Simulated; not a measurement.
MgSe (wurtzite, P6_3mc) under volume change, HSE06 (plane waves, PAW), shape and atoms relaxed at each volume.

```csv
V (Å³/atom),E − E(relaxed) (meV/atom),P (GPa),gap on the k-mesh (eV)
24.002,…,…,…
24.793,16.0,3.42,3.91
25.585,3.8,1.58,3.76
26.376,0.0,-0.01,3.62
27.167,3.5,-1.36,3.48
27.959,13.2,-2.53,3.35
28.750,…,…,…
```

Task: Fill in the missing entries.

Result: 
- 24.002, E − E(relaxed) (meV/atom): 38.0
- 24.002, P (GPa): 5.55
- 24.002, gap on the k-mesh (eV): 4.04
- 28.750, E − E(relaxed) (meV/atom): 28.2
- 28.750, P (GPa): -3.54
- 28.750, gap on the k-mesh (eV): 3.23

Task: What does a third-order Birch–Murnaghan fit give for V₀, B₀ and B′?

Result: V₀ = 26.37 Å³/atom, B₀ = 48.8 GPa, B′ = 4.0.

Task: How does the gap respond to pressure near equilibrium?

Result: dE_g/d ln V ≈ -4.6 eV, so dE_g/dP = −(dE_g/d ln V)/B₀ ≈ 93 meV/GPa (for the gap sampled on this mesh).

The workflow started from a Materials Project entry (that database holds measured and hypothetical structures alike); the Crystallography Open Database copy checked does not list it. COD files the formula under space group No. 225. Whether it is the stable phase at ambient conditions was not checked. The HSE06 relaxation kept the symmetry of its start; its stability against distortions is not shown here. Scalar-relativistic: spin–orbit coupling is off unless named, which matters more the heavier the elements.

Potentials: the earlier of the program's two PAW sets. The files were generated under PBE; for other functionals the program regenerates the frozen cores, and for LDA and PBEsol the local potential too.
